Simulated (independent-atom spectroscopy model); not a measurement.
X-ray reflectivity of Ag / Ta / BN / MgF₂ / Al₂O₃

Simulated: specular X-ray reflectivity by Parratt recursion with Névot-Croce roughness and Henke factors; no beam divergence or background; θ is the grazing angle of incidence, not 2θ. Photon energy 10000 eV; layers from the top.

```
layer  density (g/cm³)  thickness (nm)  roughness of its top (nm)
   Ag             9.73             2.3                       0.48
   Ta             15.8            3.84                       0.58
   BN             2.03              47                       0.15
 MgF₂             3.12            55.9                       0.43
Al₂O₃             3.95       substrate                       0.69
```

(θ (°), log₁₀ R): (0.060, -0.01), (0.070, -0.02), (0.080, -0.02), (0.090, -0.02), (0.100, -0.03), (0.110, -0.03), (0.120, -0.03), (0.130, -0.03), (0.140, -0.04), (0.150, -0.04), (0.160, -0.05), (0.170, -0.06), (0.180, -0.05), (0.190, -0.07), (0.200, -0.13), (0.210, -0.14), (0.220, -0.09), (0.230, -0.09), (0.240, -0.23), (0.250, -0.14), (0.260, -0.18), (0.270, -0.16), (0.280, -0.21), (0.290, -0.25), (0.300, -0.24), (0.310, -0.27), (0.320, -0.26), (0.330, -0.29), (0.340, -0.35), (0.350, -0.36), (0.360, -0.40), (0.370, -0.42), (0.380, -0.41), (0.390, -0.47), (0.400, -0.52), (0.410, -0.55), (0.420, -0.62), (0.430, -0.63), (0.440, -0.63), (0.450, -0.70), (0.460, -0.76), (0.470, -0.80), (0.480, -0.90), (0.490, -0.94), (0.500, -0.94), (0.510, -1.01), (0.520, -1.08), (0.530, -1.13), (0.540, -1.26), (0.550, -1.35)

The reflectivity stays below one half from 0.34° on. Away from its ends the grid shows 2 minima deeper than 0.02 in log₁₀ R, and log₁₀ R is -1.4 at 0.55°. Above the critical angle this step would barely resolve the fastest fringes.
